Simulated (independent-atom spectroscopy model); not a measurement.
# X-ray reflectivity of Nb₂O₅ / TiSi₂ / In / InP / Si

Simulated: specular X-ray reflectivity by Parratt recursion with Névot-Croce roughness and Henke factors; no beam divergence or background; θ is the grazing angle of incidence, not 2θ. Photon energy 10000 eV; layers from the top.

```csv
layer,density (g/cm³),thickness (nm),roughness of its top (nm)
Nb₂O₅,4.37,4.56,0.38
TiSi₂,3.52,12.1,0.88
In,6.24,17.4,0.75
InP,4.43,5.09,0.35
Si,2.33,substrate,0.94
```

| θ (°) | log₁₀ R |
| --- | --- |
| 0.07 | -0.01 |
| 0.09 | -0.01 |
| 0.11 | -0.01 |
| 0.13 | -0.02 |
| 0.15 | -0.02 |
| 0.17 | -0.03 |
| 0.19 | -0.04 |
| 0.21 | -0.07 |
| 0.23 | -0.14 |
| 0.25 | -0.61 |
| 0.27 | -0.67 |
| 0.29 | -0.58 |
| 0.31 | -0.99 |
| 0.33 | -1.26 |
| 0.35 | -1.40 |
| 0.37 | -1.93 |
| 0.39 | -2.67 |
| 0.41 | -2.26 |
| 0.43 | -1.99 |
| 0.45 | -1.87 |
| 0.47 | -1.91 |
| 0.49 | -2.12 |
| 0.51 | -2.32 |
| 0.53 | -2.32 |
| 0.55 | -2.42 |
| 0.57 | -2.94 |
| 0.59 | -4.09 |
| 0.61 | -2.83 |
| 0.63 | -2.57 |
| 0.65 | -2.72 |
| 0.67 | -3.15 |
| 0.69 | -3.13 |
| 0.71 | -2.83 |
| 0.73 | -2.85 |
| 0.75 | -3.25 |
| 0.77 | -4.84 |
| 0.79 | -3.68 |
| 0.81 | -3.27 |
| 0.83 | -3.33 |
| 0.85 | -3.68 |
| 0.87 | -3.73 |
| 0.89 | -3.42 |
| 0.91 | -3.33 |
| 0.93 | -3.50 |
| 0.95 | -3.95 |
| 0.97 | -4.50 |
| 0.99 | -4.10 |
| 1.01 | -3.85 |
| 1.03 | -3.84 |
| 1.05 | -3.98 |

The reflectivity stays below one half from 0.25° on. Away from its ends the grid shows 7 minima deeper than 0.02 in log₁₀ R, and log₁₀ R is -4.0 at 1.05°.
